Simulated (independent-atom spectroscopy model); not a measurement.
Calculated: specular X-ray reflectivity by Parratt recursion with Névot-Croce roughness and Henke factors; no beam divergence or background; θ is the grazing angle of incidence, not 2θ. Photon energy 8047.8 eV (λ = 1.5406 Å).

Q: A film of SiO₂ lies on Si (density 2.33 g/cm³, roughness 0.38 nm). What thickness, density and surface roughness give this curve?

(θ (°), log₁₀ R): (0.100, -0.01), (0.150, -0.01), (0.200, -0.03), (0.250, -1.19), (0.300, -1.42), (0.350, -2.01), (0.400, -2.27), (0.450, -2.32), (0.500, -2.61), (0.550, -2.96), (0.600, -2.98), (0.650, -3.03), (0.700, -3.29), (0.750, -3.53), (0.800, -3.50), (0.850, -3.53), (0.900, -3.77), (0.950, -3.96), (1.000, -3.90), (1.050, -3.93), (1.100, -4.14), (1.150, -4.31), (1.200, -4.24), (1.250, -4.26), (1.300, -4.45), (1.350, -4.60), (1.400, -4.54), (1.450, -4.55), (1.500, -4.72), (1.550, -4.86), (1.600, -4.80), (1.650, -4.80), (1.700, -4.96), (1.750, -5.10), (1.800, -5.04), (1.850, -5.04), (1.900, -5.18), (1.950, -5.31), (2.000, -5.26), (2.050, -5.25), (2.100, -5.38), (2.150, -5.50), (2.200, -5.47), (2.250, -5.45), (2.300, -5.56), (2.350, -5.69), (2.400, -5.66), (2.450, -5.64), (2.500, -5.74), (2.550, -5.86), (2.600, -5.85), (2.650, -5.83), (2.700, -5.91), (2.750, -6.02), (2.800, -6.02), (2.850, -6.00), (2.900, -6.08), (2.950, -6.18), (3.000, -6.19), (3.050, -6.17)

A: The curve was made with thickness 21.7 nm, density 2.06 g/cm³ and roughness 0.21 nm. In a fit the fringe spacing fixes the thickness, the fringe contrast the density (the film is lighter than the substrate, whose critical angle can dominate), and the decay at high angle the roughness. Three successive clear minima on this grid, from 2.35° to 2.75°, give λ/(2Δsin θ) ≈ 22 nm without a refraction correction.
